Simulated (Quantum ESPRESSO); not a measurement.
# Ti4O6NF: convergence and cost over cutoff and k mesh

A calculation, not a measurement. The program is pw.x of Quantum ESPRESSO 7.5 (plane-wave density functional theory). The cell is made up: 12 atoms on a fluorite lattice, with randomly drawn elements, strain and displacements, not relaxed. PseudoDojo standard norm-conserving files (v0.5 for PBE, v0.4.1 for LDA and PBEsol) set the functional; there is no spin polarisation, spin-orbit coupling or dispersion term, and the masses in the input are unused placeholders.

Input of the run in row 2:

```
&control calculation='scf', pseudo_dir='./dojo.nc.sr.pbe.v0_5.standard.upf', outdir='./o', disk_io='low', tprnfor=.true., tstress=.true. /
&system ibrav=0, nat=12, ntyp=4, nbnd=54, ecutwfc=84.00895049, nosym=.true., tot_charge=0,
 occupations='smearing', smearing='fd', degauss=0.0018374661
/
&electrons conv_thr=7.350e-09, electron_maxstep=60, /
ATOMIC_SPECIES
F 1.0 F.upf
N 1.0 N.upf
O 1.0 O.upf
Ti 1.0 Ti.upf
CELL_PARAMETERS angstrom
4.6716 -0.0635 0.0453
-0.0635 4.7604 -0.017
0.0453 -0.017 4.7894
ATOMIC_POSITIONS angstrom
Ti -0.0147 0.0095 -0.0222
Ti 0.0092 2.403 2.4285
Ti 2.338 -0.0254 2.4454
Ti 2.3209 2.3457 0.0131
O 1.116 1.1733 1.2092
N 1.1739 1.1319 3.617
F 1.1222 3.5028 1.2007
O 1.1348 3.543 3.5791
O 3.5085 1.1456 1.2231
O 3.5322 1.1297 3.5974
O 3.4587 3.4964 1.2208
O 3.5006 3.5453 3.6205
K_POINTS automatic
5 5 5 1 1 1
```

The same cell was run at these settings. Meshes are shifted by half a step, and differences are from the last row, which is itself not exact.

| cutoff (eV) | k mesh | k points solved | threshold (eV) | free energy less the last row's (eV) | pressure (GPa) | largest stress difference (GPa) | largest force difference (eV/Å) | iterations | wall time (s) | k-point pools | processor |
| --- | --- | --- | --- | --- | --- | --- | --- | --- | --- | --- | --- |
| 800 | 2 x 2 x 2 | 4 | 1e-04 | 1.189 | 0.87 | 19.51 | 0.079 | 15 | 30 | 4 | AMD EPYC, older |
| 1143 | 5 x 5 x 5 | 63 | 1e-07 | 0.001 | 20.29 | 0.05 | 0.005 | 20 | 394 | 4 | AMD EPYC, older |
| 1437 | 7 x 7 x 7 | 172 | 1e-07 | 0.000 | 20.35 | 0.00 | 0.000 | 21 | 5282 | 1 | AMD EPYC, Zen 5 class |

Each pool is one process. Wall times include start-up and a band step at six k points, which weighs most on the coarsest meshes. The runs were on shared virtual cores whose load varied, so times are rough.